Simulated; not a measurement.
Input:

Input:
```yaml
crystal:
  lattice:
    - [2.8913707717, 0.0, 0.0]
    - [-1.4456853859, 2.5040005401, 0.0]
    - [0.0, 0.0, 5.1098518041]
  atoms:
    - { symbol: Ta, position: [0.3333333333, 0.6666666667, 0.75] }
    - { symbol: Ta, position: [0.6666666667, 0.3333333333, 0.25] }
kpoints:
  mp_grid: { grid: [16, 16, 8] }
hamiltonian:
  xc: r2scan
  pseudopotentials: { paw: { folder: ./paw }, kind: paw }
scf:
  occupations: { method: gaussian, width: 0.1 }
relax:
  f_tol: 0.002
  max_steps: 60
  cell: { stress_tol: 0.015 }
output: { eigenvalues: true }
```

Output (shortened):

```
Pseudopotential: Ta, paw, valence charge 13
Functional definition: r2SCAN
Crystal: 2 atoms, lattice volume = 36.995 Å³
Basis set: ecut = 500 eV, 931 PW (Γ), exchange–correlation on 96×96×160 points (64 copies of the dense FFT grid, shifted against one another)
Bands: 17, of which v1, the nominal top of the filled ones, is band 13 counted from 1 (12 counted from 0)
Symmetry: 24 space group operations
Space group: P63/mmc (ITA 194), of the structure as read, at distance tolerance 3.3e-5 Å
k-points: 150 of 2048
iter 1 solved again at ethr=2.33e-3 eV; its pass at ethr=3.10e-3 eV (dr2=6.05e-1 eV) is discarded
SCF iter   1: F=—  HF=-19889.737779 eV  |F-HF|=—  |Δ(HF+E_count)|=         —  Δρ=4.16e-2  dr2=6.05e-1  dr2_τ=3.29e-2  ethr=2.33e-3  ⟨swp⟩=1.0  Hψ=14371  notcnv=0
preconditioner: auto → Kerker (q_TF=auto, 2.573 Å⁻¹)
SCF iter   2: F=—  HF=-19889.757798 eV  |F-HF|=—  |Δ(HF+E_count)|=   2.00e-2  Δρ=2.71e-2  dr2=2.41e-1  dr2_τ=1.15e-2  ethr=2.33e-3  ⟨swp⟩=2.1  Hψ=3287  notcnv=0
SCF iter   3: F=—  HF=-19889.745153 eV  |F-HF|=—  |Δ(HF+E_count)|=   1.26e-2  Δρ=2.13e-3  dr2=8.73e-4  dr2_τ=5.33e-4  ethr=9.27e-4  ⟨swp⟩=2.0  Hψ=4623  notcnv=0
SCF iter   4: F=—  HF=-19889.745734 eV  |F-HF|=—  |Δ(HF+E_count)|=   5.80e-4  Δρ=5.22e-4  dr2=4.95e-5  dr2_τ=4.80e-6  ethr=3.36e-6  ⟨swp⟩=2.4  Hψ=4647  notcnv=0
SCF iter   5: F=—  HF=-19889.745780 eV  |F-HF|=—  |Δ(HF+E_count)|=   4.67e-5  Δρ=7.50e-5  dr2=1.42e-6  dr2_τ=2.46e-7  ethr=1.90e-7  ⟨swp⟩=2.5  Hψ=4276  notcnv=0
SCF iter   6: F=-19889.745781 eV  HF=-19889.745781 eV  |F-HF|=5.46e-10  |Δ(HF+E_count)|=   8.47e-7  Δρ=1.86e-5  dr2=9.95e-8  dr2_τ=3.47e-9  ethr=3.85e-10  ⟨swp⟩=6.1  Hψ=12275  notcnv=0
SCF 1 converged in 6 iterations: F = -19889.745781 eV  dr2 = 9.95e-8
relax step   1: F+E_penalty+E_count = -19889.74578116 eV  Δ(F+E_penalty+E_count) = +0.000e0 eV  max|allowed force component| = 1.388e-17 eV/Å  Δτ_max = 0.0000 Å  P = -0.072 GPa  Ω = 36.995 Å³  (6 SCF iters, dr2 threshold 1.00e-7 eV, accepted)
Crystal: 2 atoms, lattice volume = 36.961 Å³
iter 1 solved again at ethr=3.94e-7 eV; its pass at ethr=3.10e-3 eV (dr2=1.02e-4 eV) is discarded
SCF iter   1: F=—  HF=-19889.745616 eV  |F-HF|=—  |Δ(HF+E_count)|=         —  Δρ=4.92e-4  dr2=1.07e-4  dr2_τ=2.30e-4  ethr=3.94e-7  ⟨swp⟩=2.0  Hψ=15505  notcnv=0
preconditioner: auto → Kerker (q_TF=auto, 2.573 Å⁻¹)
SCF iter   2: F=—  HF=-19889.745768 eV  |F-HF|=—  |Δ(HF+E_count)|=   1.52e-4  Δρ=1.92e-4  dr2=1.59e-5  dr2_τ=1.96e-6  ethr=3.94e-7  ⟨swp⟩=2.9  Hψ=4367  notcnv=0
SCF iter   3: F=—  HF=-19889.745766 eV  |F-HF|=—  |Δ(HF+E_count)|=   1.97e-6  Δρ=8.22e-5  dr2=3.15e-6  dr2_τ=1.25e-7  ethr=6.10e-8  ⟨swp⟩=1.2  Hψ=2665  notcnv=0
SCF iter   4: F=-19889.745766 eV  HF=-19889.745766 eV  |F-HF|=1.16e-8  |Δ(HF+E_count)|=   5.85e-7  Δρ=1.07e-5  dr2=1.56e-8  dr2_τ=2.14e-9  ethr=2.93e-10  ⟨swp⟩=3.5  Hψ=10398  notcnv=0
SCF 2 converged in 4 iterations: F = -19889.745766 eV  dr2 = 1.56e-8
relax step   2: F+E_penalty+E_count = -19889.74576576 eV  Δ(F+E_penalty+E_count) = +1.540e-5 eV  max|allowed force component| = 2.313e-17 eV/Å  Δτ_max = 0.0000 Å  P = +0.140 GPa  Ω = 36.961 Å³  energy of the carried Pulay correction = +6.115e-6 eV  (4 SCF …
Crystal: 2 atoms, lattice volume = 36.987 Å³
iter 1 solved again at ethr=1.17e-7 eV; its pass at ethr=3.10e-3 eV (dr2=3.03e-5 eV) is discarded
SCF iter   1: F=—  HF=-19889.745761 eV  |F-HF|=—  |Δ(HF+E_count)|=         —  Δρ=2.73e-4  dr2=3.18e-5  dr2_τ=7.83e-5  ethr=1.17e-7  ⟨swp⟩=2.0  Hψ=15512  notcnv=0
preconditioner: auto → Kerker (q_TF=auto, 2.573 Å⁻¹)
SCF iter   2: F=—  HF=-19889.745819 eV  |F-HF|=—  |Δ(HF+E_count)|=   5.73e-5  Δρ=1.04e-4  dr2=4.44e-6  dr2_τ=6.20e-7  ethr=1.17e-7  ⟨swp⟩=2.4  Hψ=4216  notcnv=0
SCF iter   3: F=—  HF=-19889.745817 eV  |F-HF|=—  |Δ(HF+E_count)|=   1.11e-6  Δρ=4.42e-5  dr2=8.81e-7  dr2_τ=3.38e-8  ethr=1.71e-8  ⟨swp⟩=1.5  Hψ=2806  notcnv=0
SCF iter   4: F=—  HF=-19889.745816 eV  |F-HF|=—  |Δ(HF+E_count)|=   1.68e-6  Δρ=6.30e-6  dr2=7.69e-9  dr2_τ=7.94e-10  ethr=3.39e-9  ⟨swp⟩=2.2  Hψ=3382  notcnv=0
SCF iter   5: F=—  HF=-19889.745816 eV  |F-HF|=—  |Δ(HF+E_count)|=   4.30e-9  Δρ=8.89e-7  dr2=2.62e-10  dr2_τ=3.29e-11  ethr=2.96e-11  ⟨swp⟩=2.9  Hψ=4419  notcnv=0
SCF iter   6: F=—  HF=-19889.745816 eV  |F-HF|=—  |Δ(HF+E_count)|=  8.73e-11  Δρ=2.92e-7  dr2=3.63e-11  dr2_τ=1.54e-12  ethr=1.01e-12  ⟨swp⟩=2.4  Hψ=3677  notcnv=0
SCF iter   7: F=—  HF=-19889.745816 eV  |F-HF|=—  |Δ(HF+E_count)|=  1.09e-11  Δρ=1.13e-7  dr2=4.89e-12  dr2_τ=1.87e-13  ethr=1.00e-12  ⟨swp⟩=1.0  Hψ=2550  notcnv=0
SCF iter   8: F=-19889.745816 eV  HF=-19889.745816 eV  |F-HF|=2.18e-11  |Δ(HF+E_count)|=  1.46e-11  Δρ=4.53e-8  dr2=8.59e-13  dr2_τ=2.88e-14  ethr=1.00e-12  ⟨swp⟩=4.6  Hψ=8972  notcnv=0
SCF 3 converged in 8 iterations: F = -19889.745816 eV  dr2 = 8.59e-13
relax step   3: F+E_penalty+E_count = -19889.74581578 eV  Δ(F+E_penalty+E_count) = -3.462e-5 eV  max|allowed force component| = 6.014e-17 eV/Å  Δτ_max = 0.0000 Å  P = -0.016 GPa  Ω = 36.987 Å³  energy of the carried Pulay correction = +1.175e-6 eV  (8 SCF iters, accepted)
Crystal: 2 atoms, lattice volume = 36.982 Å³
iter 1 solved again at ethr=4.23e-11 eV; its pass at ethr=3.10e-3 eV (dr2=1.10e-8 eV) is discarded
SCF iter   1: F=—  HF=-19889.745816 eV  |F-HF|=—  |Δ(HF+E_count)|=         —  Δρ=5.64e-6  dr2=9.57e-9  dr2_τ=5.91e-7  ethr=4.23e-11  ⟨swp⟩=2.0  Hψ=15806  notcnv=0
preconditioner: auto → Kerker (q_TF=auto, 2.573 Å⁻¹)
SCF iter   2: F=—  HF=-19889.745817 eV  |F-HF|=—  |Δ(HF+E_count)|=   7.67e-7  Δρ=3.19e-6  dr2=2.41e-9  dr2_τ=5.48e-10  ethr=3.68e-11  ⟨swp⟩=2.0  Hψ=4534  notcnv=0
SCF iter   3: F=-19889.745817 eV  HF=-19889.745817 eV  |F-HF|=1.46e-11  |Δ(HF+E_count)|=   1.20e-9  Δρ=1.39e-6  dr2=5.03e-10  dr2_τ=7.43e-11  ethr=3.31e-12  ⟨swp⟩=4.3  Hψ=7873  notcnv=0
SCF 4 converged in 3 iterations: F = -19889.745817 eV  dr2 = 5.03e-10
relax step   4: F+E_penalty+E_count = -19889.74581699 eV  Δ(F+E_penalty+E_count) = -1.217e-6 eV  max|allowed force component| = 1.735e-17 eV/Å  Δτ_max = 0.0000 Å  P = +0.012 GPa  Ω = 36.982 Å³  energy of the carried Pulay correction = +2.315e-6 eV  (3 SCF …
Crystal: 2 atoms, lattice volume = 36.982 Å³
iter 1 solved again at ethr=4.31e-9 eV; its pass at ethr=3.10e-3 eV (dr2=1.12e-6 eV) is discarded
SCF iter   1: F=—  HF=-19889.745814 eV  |F-HF|=—  |Δ(HF+E_count)|=         —  Δρ=2.73e-6  dr2=7.07e-10  dr2_τ=2.55e-9  ethr=4.31e-9  ⟨swp⟩=3.6  Hψ=18960  notcnv=0
preconditioner: auto → Kerker (q_TF=auto, 2.573 Å⁻¹)
SCF iter   2: F=—  HF=-19889.745814 eV  |F-HF|=—  |Δ(HF+E_count)|=   2.40e-9  Δρ=1.55e-6  dr2=3.02e-10  dr2_τ=9.43e-11  ethr=2.72e-12  ⟨swp⟩=3.0  Hψ=4718  notcnv=0
SCF iter   3: F=—  HF=-19889.745814 eV  |F-HF|=—  |Δ(HF+E_count)|=  1.31e-10  Δρ=2.01e-7  dr2=7.64e-12  dr2_τ=1.27e-11  ethr=1.16e-12  ⟨swp⟩=2.9  Hψ=4492  notcnv=0
SCF iter   4: F=-19889.745814 eV  HF=-19889.745814 eV  |F-HF|=1.46e-11  |Δ(HF+E_count)|=  1.46e-11  Δρ=8.33e-8  dr2=1.47e-12  dr2_τ=1.63e-13  ethr=1.00e-12  ⟨swp⟩=5.1  Hψ=9699  notcnv=0
SCF 5 converged in 4 iterations: F = -19889.745814 eV  dr2 = 1.47e-12
relax step   5: F+E_penalty+E_count = -19889.74581378 eV  Δ(F+E_penalty+E_count) = +3.217e-6 eV  max|allowed force component| = 2.313e-17 eV/Å  Δτ_max = 0.0000 Å  P = +0.012 GPa  Ω = 36.982 Å³  stress off target by 1.41e-2 GPa  SCF on the basis re-selected at …
basis re-selected at this cell: Δ(F+E_penalty+E_count) = +3.217e-6 eV, ΔP =  0.000 GPa vs the last step
the relaxation is at rest under the 24 symmetry operations that the run kept from its start: a minimum is not shown …
SCF converged after 4 iterations
Stability not checked: this state was not tested for a lower state beside it, because too few of the mixer's solves of this state at the end of the SCF gave a …
Free energy (F): -19889.745814 eV
Harris-Foulkes:  -19889.745814 eV  (|F-HF|=1.46e-11)
Internal energy: -19889.734990 eV  (E = F + TS)
E sigma→0 (E₀):  -19889.740402 eV
Entropy (-TS):   -0.010824 eV (-5.412 meV/atom)
Fermi energy:    18.264206 eV
--- Per-component energies (eV) ---
  E_band       = -249.405245
  E_kinetic    = 787.736328
  E_local      = -1133.079959  (includes V_loc(G=0)·N_el)
  E_nonlocal   = -20.810253
  E_hartree    = 409.043832
  E_xc         = -610.246587
  E_vxc        = -518.803393  (∫ρ·V_xc dr)
  E_paw        = -16665.493012  (= ΣΔE_a)
  E_vpaw       = -208.542370  (= ΣTr[D̂ρ^β])
  E_aug_tail   = 0.000115  (compensation charges beyond the density's cutoff)
  E_vtau       = 26.006605  (kinetic-family band-sum trace: ∫τ·v_τ [+ j·A + Jᵃ·Aᵃ] dr)
  E_ewald      = -2655.372380
  E_core_change = -1.513076  (= ΣΔE_core)
  E_smearing   = -0.010824  (= −TS)
  E_closure    =  0.000000  (closes the sum)
  Σ components = -19889.745814   (vs F -19889.745814, Δ=0.00e0)
  [band-id]    e_kinetic+e_local+e_nonlocal+2·e_hartree+e_vxc+e_vpaw+e_augmentation_tail+e_vtau = -249.405260   (vs E_band -249.405245, Δ=-1.54e-5)
--- Forces (eV/Å), atoms counted from 1 ---
  atom   1  Ta     0.00000000     0.00000000     0.00000000
  atom   2  Ta     0.00000000     0.00000000     0.00000000
  max |Σ_I F_I| component: 9.25e-18 eV/Å
--- Stress (GPa, compression-positive) ---
        0.010967       0.000000       0.000000
        0.000000       0.010967       0.000000
        0.000000       0.000000       0.014114
  P = ⅓ Tr σ = 0.0120 GPa (0.120 kbar)
--- Band table (eV; the first three rows and the last of 150) ---
  k-point 0: bands = ["-51.0983", "-51.0254", "-17.4346", "-16.5020", "-16.4091", "-16.4091", "-16.3159", "-16.3159", "9.5966", "13.0847", "17.7314", "18.0185", "18.9517", "18.9517", "19.5675", "19.5675", "21.5239"]
  k-point 1: bands = ["-51.0955", "-51.0282", "-17.4011", "-16.5398", "-16.4056", "-16.4056", "-16.3194", "-16.3194", "9.7428", "13.0156", "17.6490", "17.7959", "18.9314", "18.9314", "19.5057", "19.5057", "21.6682"]
  k-point 2: bands = ["-51.0877", "-51.0362", "-17.3052", "-16.6463", "-16.3955", "-16.3955", "-16.3296", "-16.3296", "10.1636", "12.7647", "17.3426", "17.4342", "18.9025", "18.9025", "19.3496", "19.3496", "22.0509"]
  k-point 149: bands = ["-50.9522", "-50.9522", "-17.2884", "-17.2884", "-17.1045", "-17.1045", "-16.6585", "-16.6585", "15.5498", "15.5498", "16.3308", "16.3308", "17.5236", "17.5236", "19.9869", "19.9869", "23.8004"]
--- Relaxed structure (4 steps of the walk, 3 accepted, 1 SCFs on fresh bases) ---
  F+E_penalty+E_count = -19889.74581378 eV   max|allowed force component| = 2.313e-17 eV/Å   (the final SCF, on the basis selected at the relaxed cell)
  cell:  # Å, volume = 36.9819 Å³
    - [2.8897583648413976, 2.885146760587443e-11, 0.0]
    - [-1.4448791824456848, 2.502604154736805, 0.0]
    - [0.0, 0.0, 5.113700190892779]
  atoms:
    - { symbol: Ta, position: [0.33333333333333326, 0.6666666666666666, 0.7499999999999999] }
    - { symbol: Ta, position: [0.6666666666666665, 0.3333333333333333, 0.24999999999999997] }
```

Cost: around 40 core-seconds (rough) on shared cores.

Space group P6_3/mmc (hcp (Mg type)). The start of the workflow was typed in or built on a structure type; the Crystallography Open Database copy checked does not list it. It is not the phase usual at ambient conditions (space group No. 229). The r²SCAN relaxation kept the symmetry of its start; its stability against distortions is not shown here. No spin polarisation was allowed. Scalar-relativistic: spin–orbit coupling is off unless named, which matters more the heavier the elements.

Potentials: the earlier of the program's two PAW sets. The files were generated under PBE; for other functionals the program regenerates the frozen cores, and for LDA and PBEsol the local potential too.

The program is a plane-wave DFT code.
